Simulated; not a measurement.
SnF₄ in space group I4/mmm (No. 139; Sn on 2a, F on 4e, F on 4c), the unnamed program at the PBE level (PAW). The conduction-band minimum lies at Γ, with 1 equivalent valley. Second derivatives d²E/dk² of the lowest band at one valley (eV·Å²), along Cartesian directions:

| direction | d²E/dk² |
|---|---|
| [100] | 12.46 |
| [010] | 12.46 |
| [001] | 9.046 |
| [110] | 12.46 |
| [101] | 10.76 |
| [011] | 10.76 |

Problem. Find the principal effective masses, the density-of-states mass and the conductivity mass.

Solution. Off-diagonal terms follow from H_xy = H[110] − (H_xx + H_yy)/2, and m*/mₑ = 7.620 eV·Å² over each eigenvalue: 0.61, 0.61, 0.84. One valley's DOS mass (m₁m₂m₃)^(1/3) = 0.68, conductivity mass 3/(Σ 1/mᵢ) = 0.67 mₑ.

Problem. What effective density of states Nc follows at 300 K for parabolic valleys?

Solution. Nc = 2.509e19 × 1 × (0.68)^(3/2) ≈ 1.4e19 cm⁻³.

The workflow started from an entry of the Crystallography Open Database (COD). Its standing as an ambient phase is unchecked. The cell was relaxed with PBE under the symmetry of its start; its stability against distortions is not shown here. The volume lies over 15 % above that of the usual cell of this phase: another minimum, or an error of the functional. A crystal of weakly bound layers computed without a dispersion correction: the cell and the soft elastic constants depend strongly on that. Spin–orbit coupling is left out wherever it is not named.

Potentials: the later of the program's two PAW sets.

Edges and masses are those of Kohn–Sham bands, whose gap is no quasiparticle gap.
